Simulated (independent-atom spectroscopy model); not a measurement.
**KReO₄: microprobe k-ratios**

Material: KReO₄, density 4.754 g/cm³ (from a cell in the Crystallography Open Database). Simulated microprobe data: single-scattering Monte Carlo (8000 tracks, Dirac elastic cross sections, Joy-Luo stopping), k-ratios against notional pure-element standards, absorption on the way out, no fluorescence or Coster-Kronig feeding. H to Be give no line. Absorption of lines under 1 keV comes from tables that are poor there, so their k-ratios are uncertain by tens of per cent; lines near an edge of the matrix are ill-defined too.

Beam 15 keV at normal incidence, take-off angle 52.5°.

```
 line  mass share (%)  k-ratio  k / mass fraction  escaping fraction  mean depth (nm)
 K Kα            13.5    0.130               0.96               0.81              340
Re Mα            64.4    0.561               0.87               0.79              370
 O Kα            22.1   0.0967               0.44               0.24              410
```

Run: 0.54 s of CPU time on 1 thread of Intel(R) Xeon(R) Processor @ 2.60GHz (shared host), peak memory 0.87 GiB. The time includes the standards where they had not yet been cached.
